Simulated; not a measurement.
P (simple cubic, space group No. 221) at seven volumes, the unnamed program at the r²SCAN level (PAW), scaled uniformly. One row is withheld.

```csv
V (Å³/atom),P (GPa)
13.110,14.53
13.542,?
13.974,4.17
14.406,0.01
14.838,-3.50
15.270,-6.21
15.703,-8.36
```

Problem. Fit the shown pressures and predict the withheld one.

Solution. P = (3/2)B₀(x^(7/2) − x^(5/2))[1 + (3/4)(B′ − 4)(x − 1)] with x = (V₀/V)^(2/3). Least squares on the six rows gives V₀ = 14.407 Å³/atom, B₀ = 122 GPa, B′ = 5.01. At V = 13.542, x = 1.0421 and P = 8.82 GPa. The run itself gave 8.68 GPa.

Space group Pm-3m (simple cubic). This is a known high-pressure phase of the composition, relaxed here at zero pressure and then scaled, all without temperature. Symmetry was held in the r²SCAN relaxation; phonons of the relaxed cell on a 5×5×5 q-mesh show no instability, though in metals such a result can depend on the mesh.

Potentials: the later of the program's two PAW sets.
